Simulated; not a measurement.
The relaxed structure here is a generated cell of W: the first start was made by placing the elements on the sites of a structure type, and the end was not matched to a known phase here, so it may be hypothetical. Known forms of W include space group No. 229.

The end point of a relaxation of W. Space group Ia-3 (No. 206), AFLOW prototype A_cI16_206_c (as in Si). The numbers are results of PBEsol (plane waves to 420 eV, PAW, scalar-relativistic), not measurements.

```xyz
8
Lattice="-3.4523 3.4523 3.4523 3.4523 -3.4523 3.4523 3.4523 3.4523 -3.4523" Properties=species:S:1:pos:R:3 pbc="T T T"
W      0.9711     0.9711     0.9711
W     -0.9711     2.4812     0.9711
W      2.4812     0.9711    -0.9711
W      0.9711    -0.9711     2.4812
W      2.4812     2.4812     2.4812
W      0.9711     4.4234    -0.9711
W      4.4234    -0.9711     0.9711
W     -0.9711     0.9711     4.4234
```

```yaml
volume_per_atom: 20.57 Å³
band_gap: no gap (metallic)
Density of states at the Fermi level: about 1.0 states/eV/atom (0.05 eV Fermi–Dirac broadening, 10×10×10 k-mesh)
shortest_distances: W–W 2.46 Å
k-mesh: 10×10×10
```

Band energies at high-symmetry points (eV from the Fermi level; labels of this space group; no spin-orbit coupling), from −5 eV up to 1.7 eV:

```json
[
 {"point": "Γ", "energies": "-3.69 -3.69 -3.53 -3.53 -3.53 -2.83 -2.83 -2.83 -2.26 -2.12 -2.12 -2.05 -2.05 -2.05 -1.60 -1.35 -1.35 -1.35 -1.04 -1.04 -1.04 -0.29 -0.29 -0.29 0.36 0.36 1.48 1.48 1.48"},
 {"point": "H", "energies": "-4.24 -4.24 -4.24 -3.74 -3.74 -3.74 -2.96 -2.96 -2.96 -2.78 -2.78 -2.78 -1.65 -1.65 -1.08 -1.08 -1.08 -1.06 -0.89 -0.89 -0.89 -0.26 -0.26 -0.23 -0.12 -0.12 -0.12 -0.06 -0.06 -0.06 1.52 1.52 1.52"},
 {"point": "N", "energies": "-4.03 -4.03 -3.37 -3.37 -3.03 -3.03 -2.95 -2.95 -2.02 -2.02 -1.85 -1.85 -1.59 -1.59 -1.58 -1.58 -0.96 -0.96 -0.59 -0.59 -0.19 -0.19 0.21 0.21 0.83 0.83 1.25 1.25 1.69 1.69"},
 {"point": "P", "energies": "-4.73 -4.73 -4.73 -4.73 -3.51 -3.51 -3.51 -3.51 -2.25 -2.25 -2.25 -2.25 -1.51 -1.51 -1.51 -1.51 -1.11 -1.11 -1.11 -1.11 -0.86 -0.86 -0.86 -0.86 0.45 0.45 0.45 0.45"}
]
```

No spin polarisation in the result.

The run could not lose the symmetry of its start, so the end can be a saddle point.
